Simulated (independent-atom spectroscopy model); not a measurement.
Calculated for a thin film: kinematic factor at the mean atomic weight, Rutherford cross section in the laboratory frame with L'Ecuyer screening, area = atoms × cross section. Energy loss, isotope splitting and nuclear resonances are left out, resolution is ideal, and atoms about as light as the ion give no peak. Conditions: 2.3 MeV ⁴He ions, scattering angle 150°.

Task: Every element of the compound shows at least one peak. Which elements are present, and in what ratio?

```
energy (keV)  relative intensity
         885                32.1
        1346                21.2
        1682                53.5
        1830               100.0
```

In this model the signal per atom, relative to the largest, is 0.0641 for the peak at 885, 0.212 for the peak at 1346, 0.535 for the peak at 1682, 1.00 for the peak at 1830.

Result: TiZnSiO₅. Assignments: 885 O, 1346 Si, 1682 Ti, 1830 Zn. Intensity over signal per atom gives O 32.1/0.0641 ≈ 500, Si 21.2/0.212 ≈ 100, Ti 53.5/0.535 ≈ 100, Zn 100.0/1.00 ≈ 100, in the ratio 5 : 1 : 1 : 1.
